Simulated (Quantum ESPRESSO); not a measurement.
Field gradients of K₂LiAlH₆ from the PAW reconstruction of the field gradient on a scalar-relativistic PBE ground state (a modified build of Quantum ESPRESSO, JTH datasets). The input of pw.x:

```
&CONTROL
  calculation = 'scf'
  prefix = 'x'
  pseudo_dir = './pseudo'
  outdir = './out'
  tprnfor = .true.
/
&SYSTEM
  ibrav = 0
  nat = 10
  ntyp = 4
  ecutwfc = 60
  ecutrho = 240
  occupations = 'fixed'
  nbnd = 19
/
&ELECTRONS
  conv_thr = 1e-11
/
ATOMIC_SPECIES
K 39.098 K.GGA_PBE-JTH.UPF
Li 6.940 Li.GGA_PBE-JTH.UPF
Al 26.982 Al.GGA_PBE-JTH.UPF
H 1.008 H.GGA_PBE-JTH.UPF
CELL_PARAMETERS angstrom
    0.000000000000     3.880350000000     3.880350000000
    3.880350000000     0.000000000000     3.880350000000
    3.880350000000     3.880350000000     0.000000000000
ATOMIC_POSITIONS crystal
K      0.750000000000     0.750000000000     0.750000000000
K      0.250000000000     0.250000000000     0.250000000000
Li     0.500000000000     0.500000000000     0.500000000000
Al     0.000000000000     0.000000000000     0.000000000000
H      0.766955825763     0.233044174237     0.233044174237
H      0.233044174237     0.766955825763     0.766955825763
H      0.233044174237     0.766955825763     0.233044174237
H      0.766955825763     0.233044174237     0.766955825763
H      0.233044174237     0.233044174237     0.766955825763
H      0.766955825763     0.766955825763     0.233044174237
K_POINTS automatic
5 5 5 0 0 0
```
The cell was made here from a computed Materials Project entry: H5 and its equivalents moved by 0.04 Å along (1.00, 0.00, 0.00), space group kept. The parent is K2LiAlH6 in Fm-3m; whether this form has been observed was not checked. Stability against distortions was not tested.

Vzz is the sum of three terms, each taken along its main axis: the smooth valence density, the ions (nucleus and frozen core) with the augmentation charges of all other spheres, and the all-electron minus smooth density in the atom's own sphere. The split hangs on the datasets.  Cores are frozen. Against all-electron runs on small test molecules, this scheme's |Vzz| missed by −3 to +1 % on H.

```csv
site,smooth valence density,ions and other spheres,own sphere,Vzz (a.u.)
"H (atoms 5, 6, 7, 8, 9, 10)",0.013,0.041,___,___
```

Question: What belongs in the gaps?

Answer: 
- H (atoms 5, 6, 7, 8, 9, 10), own sphere: 0.000
- H (atoms 5, 6, 7, 8, 9, 10), Vzz (a.u.): 0.054
